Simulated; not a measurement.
## Ru under uniaxial strain: field gradients at the nuclei

Cell: a structure deposited in the COD, whose atoms a relaxation with PBE at fixed cell left in place.

```
CELL_PARAMETERS angstrom
2.70580 0.00000 0.00000
-1.35290 2.34329 0.00000
0.00000 0.00000 4.28190
ATOMIC_POSITIONS crystal
Ru 0.33333 0.66667 0.25000
Ru 0.66667 0.33333 0.75000
```

Atom numbers follow the list; atoms alike are taken as one site, whose name carries the number of the first.

Computed with an electronic-structure code: DFT, PBE, plane waves and PAW, scalar-relativistic, 420 eV cutoff, Γ-centred 20×20×11 k-points, Fermi–Dirac smearing 0.05 eV.

The cell is stretched along z (the third Cartesian axis of the run's cell), x and y held, and the ions relax again each time.

| strain along z (%) | Ru: V along z (10²¹ V/m²) |
| --- | --- |
| -3 | -2.11 |
| -2 | -1.83 |
| -1 | -1.52 |
| 0 | -1.19 |
| +1 | -0.89 |
| +2 | -0.60 |
| +3 | ? |

Q: Estimate the row at +3 % from the others.

A: Ru: -0.30. Worked for Ru: a straight line through the other 6 rows has a slope of 0.306 × 10²¹ V/m² per per cent of strain and gives -0.29 at +3 %, against -0.30 from the run, so the response is nearly linear here. For Ru-101 that is 3.4 MHz of C_Q per per cent.

At this cell the principal stresses reach 5 GPa in size with PBE, which can matter for small gradients. With no gap above 0.1 eV, as in a metal, the gradients can converge slowly in k. Without spin–orbit coupling (the program notes it for Ru) the gradients can shift by some per cent, and by up to a factor of two, as the program warns. With these PAW files V_zz is typically within 2 to 3 % of all-electron values, but misses above 10 % occur on Ru.

Time and hardware: 7 timed runs behind this (inputs of 2 atoms) needed 4.6 to 5.1 s of wall time each (median 4.7 s), on one thread of Intel Xeon 6975P-C (Granite Rapids). Launch command: `dft run input.yaml --threads 1 --pin off --max-ram 3072MiB --backend cpu --events-out ev --progress --plain --runs-dir out`. The hosts were shared with other jobs. The program was a development build.
